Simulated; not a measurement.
CsCrO₃F in space group Cc (No. 9; Pearson symbol mS24) at seven volumes, the unnamed program at the LDA level (PAW), shape and atoms relaxed at each. One row is withheld.

```csv
V (Å³/atom),P (GPa),gap on the k-mesh (eV)
15.737,2.87,2.74
16.256,?,?
16.774,0.75,2.80
17.293,0.00,2.81
17.812,-0.59,2.82
18.331,-1.00,2.83
18.850,-1.39,2.85
```

Fit the shown pressures and predict the withheld one.

P = (3/2)B₀(x^(7/2) − x^(5/2))[1 + (3/4)(B′ − 4)(x − 1)] with x = (V₀/V)^(2/3). Least squares on the six rows gives V₀ = 17.297 Å³/atom, B₀ = 21.8 GPa, B′ = 7.09. At V = 16.256, x = 1.0422 and P = 1.68 GPa. The run itself gave 1.67 GPa.

Do the same for the gap.

A parabola in y = ln(V/V₀) gives E_g = 2.81 + (0.5)y + (-2)y² eV; at y = -0.0621 that is 2.77 eV. The run gave 2.77 eV.

The first step of the workflow began from a Materials Project structure, measured or hypothetical; the Crystallography Open Database copy checked does not list it. With O and F taken as one species the cell has the higher symmetry C2/c, so it may be an ordered model of a mixed-site phase. Its standing as an ambient phase is unchecked. The cell was relaxed with LDA under the symmetry of its start; of distortions, only those at the zone centre were tested. The run is not spin-polarised. No Hubbard U is applied. Spin–orbit coupling is left out wherever it is not named.

Potentials: the later of the program's two PAW sets.
